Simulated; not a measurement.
## RaGa3 (AuCu3-type structure)

Level of theory: DFT, PBE, scalar-relativistic, no spin polarisation; plane waves to 600 eV with PAW datasets, Γ-centred 5×5×3 mesh, 0.05 eV Gaussian smearing; PAW files: the program's generated set soft_2.

```
CELL_PARAMETERS angstrom
4.86453 0.00000 0.00000
0.00000 4.86453 0.00000
0.00000 0.00000 9.72905
ATOMIC_POSITIONS crystal
Ra 0.00000 0.00000 0.00000
Ga 0.00000 0.50000 0.25000
Ga 0.50000 0.50000 0.00000
Ga 0.50000 0.00000 0.25000
Ra 0.00000 0.00000 0.50000
Ga 0.00000 0.50000 0.75000
Ga 0.50000 0.50000 0.50000
Ga 0.50000 0.00000 0.75000
```

The cell came from substitution into a structure type; no database entry of this phase was matched, which doesn't show that none exists.

The cell above (space group Pm-3m at a tolerance of 0.05 Å) comes from a relaxation within its symmetry on a finer mesh. All atoms were then moved at random (spread 0.05 Å) and the cell was relaxed without symmetry at fixed volume.

Question: Is the structure a local minimum under this test?

Answer: It doesn't stay. The energy falls by 337.3 meV/atom and the symmetry goes from Pm-3m to Cm (No. 8, tolerance 0.05 Å). It stays metallic. At this fixed volume the new structure stands at -1.5 GPa, so it isn't at equilibrium, and relaxing the volume would lower it further.

The relaxed cell:

```cif
data_structure
_symmetry_space_group_name_H-M 'P 1'
_symmetry_Int_Tables_number 1
_cell_length_a 5.0115
_cell_length_b 4.6140
_cell_length_c 10.2270
_cell_angle_alpha 102.987
_cell_angle_beta 87.616
_cell_angle_gamma 90.068
_cell_volume 230.22
loop_
_atom_site_label
_atom_site_type_symbol
_atom_site_fract_x
_atom_site_fract_y
_atom_site_fract_z
_atom_site_occupancy
Ra1 Ra 0.91357 0.92233 0.96580 1
Ga1 Ga 0.93235 0.56340 0.25201 1
Ga2 Ga 0.39353 0.48316 0.09257 1
Ga3 Ga 0.43012 0.06372 0.25103 1
Ra2 Ra 0.94631 0.20538 0.53709 1
Ga4 Ga 0.42869 0.34494 0.81109 1
Ga5 Ga 0.46568 0.64319 0.40927 1
Ga6 Ga 0.43236 0.78518 0.69158 1
```

Conventional cell at that tolerance: a = 19.93 Å, b = 4.61 Å, c = 5.01 Å, α = 90.00°, β = 92.43°, γ = 90.00°.

These numbers lack spin–orbit coupling. The k-mesh is coarse, so small energy differences aren't converged.

Wall-clock times with 8 atoms in the input, where recorded: PBE single point, 18 s; PBE fixed-volume relaxation, 40 min. They ran on 2 threads (processor not recorded). Each time covers all that its run computed. The program was a development build.
